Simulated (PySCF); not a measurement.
A molecule has these computed properties:

| Item | Value |
|---|---|
| mean static polarisability (r2SCAN/def2-TZVPD, PySCF; gas phase, geometry B3LYP-D3(BJ)/def2-TZVP) | 94.3 bohr³ |
| orbital gap (PBE/def2-TZVPD, PySCF; gas phase, geometry B3LYP-D3(BJ)/def2-TZVP) | 2.31 eV |
| orbital gap (CAM-B3LYP/def2-TZVPD, PySCF; gas phase, geometry B3LYP-D3(BJ)/def2-TZVP) | 5.57 eV |
| dipole moment (r2SCAN/def2-TZVPD, PySCF; gas phase, geometry B3LYP-D3(BJ)/def2-TZVP) | 0.00 D |
| highest occupied level (r2SCAN/def2-TZVPD, PySCF; gas phase, geometry B3LYP-D3(BJ)/def2-TZVP) | -6.03 eV |
| highest occupied level (PBE/def2-TZVPD, PySCF; gas phase, geometry B3LYP-D3(BJ)/def2-TZVP) | -5.79 eV |
| dipole moment (CAM-B3LYP/def2-TZVPD, PySCF; gas phase, geometry B3LYP-D3(BJ)/def2-TZVP) | 0.00 D |
| orbital gap (r2SCAN/def2-TZVPD, PySCF; gas phase, geometry B3LYP-D3(BJ)/def2-TZVP) | 2.54 eV |
| mean static polarisability (PBE/def2-TZVPD, PySCF; gas phase, geometry B3LYP-D3(BJ)/def2-TZVP) | 96.4 bohr³ |

### Question
Identify it.
A) Cl3Sb (SMILES [Cl][Sb]([Cl])[Cl])
B) C2H6Sb+ (SMILES [CH3][Sb+][CH3])
C) Sb2 (SMILES [Sb]#[Sb])
D) Br2Sb+ (SMILES [Br][Sb+][Br])

### Answer
C, Sb2 (SMILES [Sb]#[Sb]). The others differ: Cl3Sb (SMILES [Cl][Sb]([Cl])[Cl]) has orbital gap 4.64 eV (PBE/def2-TZVPD, PySCF; gas phase, geometry r2SCAN-D4/def2-SVP) and highest occupied level -7.57 eV (PBE/def2-TZVPD, PySCF; gas phase, geometry r2SCAN-D4/def2-SVP); C2H6Sb+ (SMILES [CH3][Sb+][CH3]) has highest occupied level -12.12 eV (PBE/def2-TZVPD, PySCF; gas phase, geometry B3LYP-D3(BJ)/def2-SVP) and mean static polarisability 59.3 bohr³ (PBE/def2-TZVPD, PySCF; gas phase, geometry B3LYP-D3(BJ)/def2-SVP); Br2Sb+ (SMILES [Br][Sb+][Br]) has highest occupied level -12.70 eV (PBE/def2-TZVPD, PySCF; gas phase, geometry r2SCAN-D4/def2-SVP) and mean static polarisability 78.2 bohr³ (PBE/def2-TZVPD, PySCF; gas phase, geometry r2SCAN-D4/def2-SVP).
